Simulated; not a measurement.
# Run, CsCdN3O6

The input, for the program (plane waves, PAW):

```yaml
crystal:
  lattice:
    - [5.475339, 0.0, 0.0]
    - [0.0, 5.475339, 0.0]
    - [0.0, 0.0, 5.475339]
  atoms:
    - { symbol: Cs, position: [0.0, 0.0, 0.0] }
    - { symbol: Cd, position: [0.5, 0.5, 0.5] }
    - { symbol: "N", position: [0.0, 0.5, 0.5] }
    - { symbol: "N", position: [0.5, 0.0, 0.5] }
    - { symbol: "N", position: [0.5, 0.5, 0.0] }
    - { symbol: O, position: [0.0, 0.24, 0.5] }
    - { symbol: O, position: [0.0, 0.76, 0.5] }
    - { symbol: O, position: [0.5, 0.0, 0.24] }
    - { symbol: O, position: [0.5, 0.0, 0.76] }
    - { symbol: O, position: [0.24, 0.5, 0.0] }
    - { symbol: O, position: [0.76, 0.5, 0.0] }
  symmetry: { tolerance: 0.0003 }
kpoints:
  mp_grid: { grid: [6, 6, 6], shift: [0, 0, 0] }
  band_path:
    path:
      - [0.0, 0.0, 0.0]
      - [0.0, 0.5, 0.0]
      - [0.5, 0.5, 0.0]
      - [0.0, 0.0, 0.0]
      - [0.5, 0.5, 0.5]
      - [0.0, 0.5, 0.0]
      - [0.5, 0.5, 0.5]
      - [0.5, 0.5, 0.0]
      - [0.5, 0.0, 0.0]
    npoints: 8
magnetization:
  spin_polarized: false
scf:
  occupations: { method: fermi_dirac }
  lower_state_search: "off"
  max_iter: 200
hamiltonian:
  pseudopotentials: { kind: paw }
  xc: r2scan
total_charge: 1
basis:
  ecutwfc: 500
  fft_grid_basis: typed
output:
  forces: true
  stress: true
  eigenvalues: true
  bader: true
  populations: true
  elf: true
  write_potential: true
  volumetric_format: npy
  dos:
    e_range: [-12, 8]
    de: 0.05
    projected: { site_lists: { Cd: [Cd], Cs: [Cs], "N": ["N"], O: [O] } }
  write_density: true
checkpoint:
  read: saved_state
```

Run as

```sh
dft run input.yaml --threads 1 --pin off --max-ram 2560MiB --backend cpu --events-out ev --progress --plain --runs-dir out
```

The saved state is an earlier solution for the same cell, perhaps on another mesh. 

Parts of the output:

```
Pseudopotentials: kind: paw
Pseudopotential: Cs, paw, valence charge 9, recommended cutoff 500 eV (meta_gga), Cs.paw
Pseudopotential: Cd, paw, valence charge 20, recommended cutoff 500 eV (meta_gga), Cd.paw
Pseudopotential: N, paw, valence charge 5, recommended cutoff 500 eV (meta_gga), N.paw
Pseudopotential: O, paw, valence charge 6, recommended cutoff 500 eV (meta_gga), O.paw
Functional definition: r2SCAN
  exchange = r2scan_x(k0 = k0, k1 = k1, a1 = a1)
  correlation = r2scan_c
Crystal: 11 atoms, lattice volume = 164.147 Å³
Basis set: ecut = 500 eV, 4139 PW (Γ), exchange–correlation on 160×160×160 points (64 copies of the dense FFT grid, shifted against one another)
Bands: 51, of which v1, the nominal top of the filled ones, is band 40 counted from 1 (39 counted from 0)
Symmetry: 24 space group operations
Space group: Pm-3 (ITA 200), of the structure as read, at distance tolerance 1.6e-3 Å
k-points: 24 of 216
Initial density: read from a saved state, or passed on in memory by an earlier SCF of this step, an earlier step, the calling program or the single point that the run made first
Functional: x = r2scan, c = r2scan; τ floored in thin density (d = 2e-4 eV/Å³)
SCF iter   1: F=-18500.1656 eV  Δρ=4.74e-3  dr2=2.93e-3  dr2_τ=1.92e-3
SCF iter   2: F=-18500.1689 eV  Δρ=8.86e-4  dr2=4.24e-4  dr2_τ=2.98e-5
SCF iter   3: F=-18500.1690 eV  Δρ=1.70e-4  dr2=3.31e-5  dr2_τ=4.64e-6
SCF iter   4: F=-18500.1690 eV  Δρ=7.54e-5  dr2=7.47e-6  dr2_τ=5.97e-7
SCF iter   5: F=-18500.1690 eV  Δρ=4.82e-5  dr2=3.48e-6  dr2_τ=1.02e-7
SCF iter   6: F=-18500.1690 eV  Δρ=3.10e-5  dr2=1.70e-6  dr2_τ=3.51e-8
SCF iter   7: F=-18500.1690 eV  Δρ=1.75e-5  dr2=4.77e-7  dr2_τ=1.13e-8
SCF iter   8: F=-18500.1690 eV  Δρ=6.57e-6  dr2=7.01e-8  dr2_τ=1.84e-9
Free energy (F): -18500.1690 eV
Harris-Foulkes:  -18500.1690 eV  (|F-HF|=5.61e-8)
Internal energy: -18499.7074 eV  (E = F + TS)
E sigma→0 (E₀):  -18499.9382 eV
Entropy (-TS):   -0.4616 eV (-41.960 meV/atom)
Fermi energy:    5.1443 eV
--- Forces (eV/Å), atoms counted from 1 ---
  atom   1  Cs     0.0000     0.0000     0.0000
  atom   2  Cd     0.0000     0.0000     0.0000
  atom   3  N      0.0000     0.0000     0.0000
  atom   4  N      0.0000     0.0000     0.0000
  atom   5  N      0.0000     0.0000     0.0000
  atom   6  O      0.0000     5.8416     0.0000
  atom   7  O      0.0000    -5.8416     0.0000
  atom   8  O      0.0000     0.0000     5.8416
  atom   9  O      0.0000     0.0000    -5.8416
  atom  10  O      5.8416     0.0000     0.0000
  atom  11  O     -5.8416     0.0000     0.0000
--- Stress (GPa, compression-positive) ---
      -13.8854       0.0000       0.0000
        0.0000     -13.8854       0.0000
        0.0000       0.0000     -13.8854
  P = ⅓ Tr σ = -13.8854 GPa (-138.854 kbar)
--- Löwdin populations: 11 sites ---
  site symbol       q [e]
     0     Cs      8.1798
     1     Cd     18.8035
     2      N      4.7973
     3      N      4.7973
     4      N      4.7973
     5      O      6.2194
     6      O      6.2194
     7      O      6.2194
     8      O      6.2194
     9      O      6.2194
    10      O      6.2194
  spilling = 0.0039 (of n_electrons = 79.0000)
```

Origin: a known structure type with other elements, at an estimated volume, so it need not be a known compound. Caveats: many states at the Fermi level without spin polarisation, so a magnetic state may lie lower; atoms or cell far from equilibrium; charged cell with a uniform background.

Q: What did the run cost?

A: Cost: 78 s on 1 thread of Intel(R) Xeon(R) 6975P-C (Granite Rapids), on a shared host, peak memory 0.91 GiB (start from a saved density).
